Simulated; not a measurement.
SrTe:
```
CELL_PARAMETERS angstrom
      0.00000     3.26288     3.26288
      3.26288     0.00000     3.26288
      3.26288     3.26288     0.00000
ATOMIC_POSITIONS crystal
  Sr 0.00000 0.00000 0.00000
  Te 0.50000 0.50000 0.50000
```

Relaxed with LDA. Special points in fractions of this cell's reciprocal vectors: Γ (0.000, 0.000, 0.000); X (0.500, 0.000, 0.500); U (0.625, 0.250, 0.625); K (0.375, 0.375, 0.750); L (0.500, 0.500, 0.500); W (0.500, 0.250, 0.750).

Problem. List the band energies nearest the valence-band maximum at these points for plane-wave PAW LDA.

Solution. In eV from the valence-band maximum; about four levels below and three above (degenerate sets whole), none deeper than 8.9 eV; points with the same levels are listed once.

```json
[
 {"k": "Γ", "below": "0.00 0.00 0.00", "above": "2.90 3.12 3.12 3.12"},
 {"k": "X", "below": "-2.10 -0.78 -0.78", "above": "1.44 3.93 4.87"},
 {"k": "U", "below": "-1.91 -1.91 -1.05", "above": "2.63 5.02 5.56"},
 {"k": "L", "below": "-3.10 -1.25 -1.25", "above": "3.83 5.16 5.33 5.33"},
 {"k": "W", "below": "-1.69 -1.69 -1.68", "above": "3.84 3.84 4.51"}
]
```

Space group Fm-3m (rock salt). The LDA relaxation kept the symmetry of its start. Scalar-relativistic: spin–orbit coupling is off unless named, which matters more the heavier the elements.

Potentials: the later of the program's two PAW sets.
